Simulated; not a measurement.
Ce:
```cif
data_Ce4
_chemical_formula_sum 'Ce4'
_space_group_name_H-M_alt 'Fm-3m'
_space_group_IT_number 225
_space_group_name_Hall '-F 4 2 3'
_cell_length_a 4.73178
_cell_length_b 4.73178
_cell_length_c 4.73178
_cell_angle_alpha 90.000
_cell_angle_beta 90.000
_cell_angle_gamma 90.000
loop_
_atom_site_label
_atom_site_type_symbol
_atom_site_symmetry_multiplicity
_atom_site_Wyckoff_symbol
_atom_site_fract_x
_atom_site_fract_y
_atom_site_fract_z
_atom_site_occupancy
Ce1 Ce 4 a 0.00000 0.00000 0.00000 1
```
(The calculation used a cell of 1 atom; values per cell refer to that cell.)

Relaxed with PBE (plane waves, PAW). Indices refer to the conventional cell of Fm-3m, a = b = c = 4.7318 Å, α = β = γ = 90.00°.

**Question.** Simulate the powder diffraction pattern (Ag Kα, λ = 0.560885 Å; lines above 1 %) up to 2θ = 30°.

**Answer.** Simulated powder pattern, Ag Kα, λ = 0.560885 Å (kinematic, ideal powder, no thermal factors, no anomalous dispersion; the 30 strongest lines at most, above 1 %, up to 2θ = 30°):

```json
[
 {"2θ (°)": "11.78", "d (Å)": "2.732", "I/Imax (%)": "100", "hkl": "(111)"},
 {"2θ (°)": "13.62", "d (Å)": "2.366", "I/Imax (%)": "52", "hkl": "(200)"},
 {"2θ (°)": "19.30", "d (Å)": "1.673", "I/Imax (%)": "39", "hkl": "(220)"},
 {"2θ (°)": "22.67", "d (Å)": "1.427", "I/Imax (%)": "49", "hkl": "(311)"},
 {"2θ (°)": "23.70", "d (Å)": "1.366", "I/Imax (%)": "14", "hkl": "(222)"},
 {"2θ (°)": "27.43", "d (Å)": "1.183", "I/Imax (%)": "6.8", "hkl": "(400)"},
 {"2θ (°)": "29.94", "d (Å)": "1.086", "I/Imax (%)": "21", "hkl": "(331)"}
]
```

The cell was relaxed with PBE under the symmetry of its start. The workflow began spin-polarised and lost its moments. The volume lies over 15 % below that of γ-Ce, the fcc phase usual at room temperature: without moments, the cell resembles the collapsed α phase, which is fcc too. The 4f shell is in the valence. No Hubbard U is applied. Scalar-relativistic: spin–orbit coupling is off unless named, which matters more the heavier the elements.

Potentials: the later of the program's two PAW sets.
